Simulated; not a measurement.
# Mg₃TiNO₃, first-principles data

Mg$_{3}$TiNO$_{3}$:
```
Mg3TiNO3
1.0
    2.98404     0.00000     0.00000
    0.00000     2.98404     0.00000
    0.00000     0.00000     8.68983
Ti N Mg O
1 1 3 3
Cartesian
  0.00000   0.00000   0.00000
  1.49202   1.49202   0.00000
  1.49202   1.49202   2.19075
  0.00000   0.00000   4.34491
  1.49202   1.49202   6.49908
  0.00000   0.00000   2.21410
  1.49202   1.49202   4.34491
  0.00000   0.00000   6.47573
```

Space group P4/mmm (No. 123); conventional cell a = b = 2.984 Å, c = 8.690 Å, α = β = γ = 90.00°.

Method: plane-wave PAW PBE. Structure relaxed to zero pressure with the same functional. Other levels are named where they apply.

### Cell and energy

| Quantity | Value |
|---|---|
| Volume per atom | 9.67 Å³ |
| Density | 3.92 g/cm³ |
| Formation energy from the elements (no fitted shifts) | -2.32 eV/atom |

### Electronic structure

| Property | Value |
|---|---|
| Electronic character | metallic (no gap) |
| Density of states at the Fermi level | 0.18 states/eV per atom (mean over ±0.08 eV) |

### Magnetism

| Quantity | Result |
|---|---|
| Magnetic order | non-magnetic (starting moments vanished) |

### Mechanics

| Quantity | Result |
|---|---|
| Bulk modulus (Birch–Murnaghan fit) | 172 GPa |
| Pressure derivative B′ | 4.4 |

The start of the workflow was typed in or built on a structure type; neither database checked (COD, Materials Project) lists it. Whether it is the stable phase at ambient conditions was not checked. The cell was relaxed with PBE under the symmetry of its start; its stability against distortions is not shown here. The workflow began spin-polarised and lost its moments. The cell computed holds one magnetic atom, so no antiferromagnetic order was within reach. The compound may be a true metal, but semilocal functionals without U, or a wrong spin order, can also close a gap. The references are the lowest solids computed at this level, not always the standard phases (solids in place of the gases).

Potentials: the earlier of the program's two PAW sets.
